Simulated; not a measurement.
IrRh:
```xyz
2
Lattice="1.3516 0.7803 4.4096 -1.3516 0.7803 4.4096 0.0000 -1.5607 4.4096" Properties=species:S:1:pos:R:3 pbc="T T T"
Ir     0.0000     0.0000     0.0000
Rh     0.0000     0.0000     6.6144
```

Relaxed with r²SCAN. Special points in fractions of this cell's reciprocal vectors: Γ (0.000, 0.000, 0.000); T (0.500, 0.500, 0.500); H2 (0.812, 0.188, 0.500); H0 (0.500, -0.188, 0.188); L (0.500, 0.000, 0.000); S0 (0.344, -0.344, 0.000); S2 (0.656, 0.000, 0.344); F (0.500, 0.000, 0.500).

Task: List the band energies nearest the Fermi level at these points for the unnamed program at the r²SCAN with spin–orbit coupling level (PAW).

Result: In eV from the Fermi level; about four levels below and three above (degenerate sets whole), none deeper than 8.9 eV; … stands for higher levels left out; points with the same levels are listed once.

```csv
k,below,above
Γ,-1.15 -1.15 -1.11 -1.11,0.01 0.01 0.61 0.61
T,-0.96 -0.96 -0.39 -0.39,14.51 14.51 …
H2,-1.66 -1.66 -1.62 -1.62,0.27 0.27 0.70 0.70
L,-1.87 -1.87 -1.67 -1.67,0.51 0.51 1.38 1.38
S0,-1.83 -1.83 -1.36 -1.36,0.10 0.10 0.64 0.64
F,-3.43 -3.43 -0.09 -0.09,0.38 0.38 0.54 0.54
```

Space group R-3m. The first step of the workflow began from a Materials Project structure, measured or hypothetical; the Crystallography Open Database copy checked does not list it. With Ir and Rh taken as one species the cell has the higher symmetry Fm-3m, so it may be an ordered model of a mixed-site phase. Whether it is the stable phase at ambient conditions was not checked. Symmetry was held in the r²SCAN relaxation; of distortions, only those at the zone centre were tested. No spin polarisation was allowed.

Potentials: the later of the program's two PAW sets.
